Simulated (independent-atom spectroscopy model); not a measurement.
Model calculation of the angle-resolved photoelectron peak ratio of a uniform film on a substrate, with effective attenuation lengths from TPP-2M inelastic mean free paths (nominal band gaps) corrected for elastic scattering by the single-scattering albedo, Dirac-Hartree-Slater cross sections, magic-angle geometry in the dipole approximation. Angles are from the surface normal. Film InSb (5.2 g/cm³) on Si (2.33 g/cm³), photon energy 1486.7 eV, peaks Sb 3d5/2 (film) and Si 2s (substrate).

Attenuation lengths: 2.01 nm for the film peak in the film, 2.66 nm for the substrate peak in the film and 2.75 nm in the substrate.

Task: The model is R = R∞·[1 − exp(−d/(L_f cos θ))]/exp(−d/(L_s cos θ)), with L_f and L_s the lengths of the film and substrate peaks in the film, and R∞ = 3.255 the ratio of the two bulk signals. How thick is the film?

```
emission angle (°)  film/substrate ratio
                 0                  23.1
                10                  23.9
                20                  26.7
                30                  32.5
                40                  44.8
                45                  56.3
                50                  75.6
                55                   111
```

Result: d = 5.4 nm. At normal emission 1 − exp(−d/L_f) = 0.932 and exp(−d/L_s) = 0.131, which gives R ≈ 23.1.
